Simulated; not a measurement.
Hf3N4:
```
CELL_PARAMETERS angstrom
     -3.36714     3.36714     3.36714
      3.36714    -3.36714     3.36714
      3.36714     3.36714    -3.36714
ATOMIC_POSITIONS crystal
  Hf 0.25000 0.62500 0.37500
  Hf 0.37500 0.25000 0.62500
  Hf 0.75000 0.87500 0.12500
  Hf 0.12500 0.75000 0.87500
  Hf 0.62500 0.37500 0.25000
  Hf 0.87500 0.12500 0.75000
  N  0.13301 0.13301 0.13301
  N  0.86699 0.50000 0.00000
  N  0.50000 0.00000 0.36699
  N  0.00000 0.86699 0.50000
  N  0.36699 0.50000 0.00000
  N  0.63301 0.63301 0.63301
  N  0.00000 0.36699 0.50000
  N  0.50000 0.00000 0.86699
```

Relaxed with PBE. Special points in fractions of this cell's reciprocal vectors: Γ (0.000, 0.000, 0.000); H (0.500, -0.500, 0.500); N (0.000, 0.000, 0.500); P (0.250, 0.250, 0.250).

Problem. List the band energies nearest the valence-band maximum at these points for plane-wave PAW PBE with spin–orbit coupling.

Solution. In eV from the valence-band maximum; about four levels below and three above (degenerate sets whole), none deeper than 8.9 eV; points with the same levels are listed once.

```tsv
k	below	above
Γ	0.00 0.00 0.00 0.00	0.93 0.93 0.93 0.93
H	-0.61 -0.61 -0.61 -0.61 -0.61 -0.61 -0.61 -0.61	3.53 3.53 3.53 3.53
N	-0.91 -0.91 -0.88 -0.88	2.33 2.33 2.42 2.42
P	-1.51 -1.51 -1.51 -1.41	2.58 2.63 2.63 2.63
```

Space group I-43d. The cell was relaxed with PBE under the symmetry of its start. The run is not spin-polarised.

Potentials: the later of the program's two PAW sets.
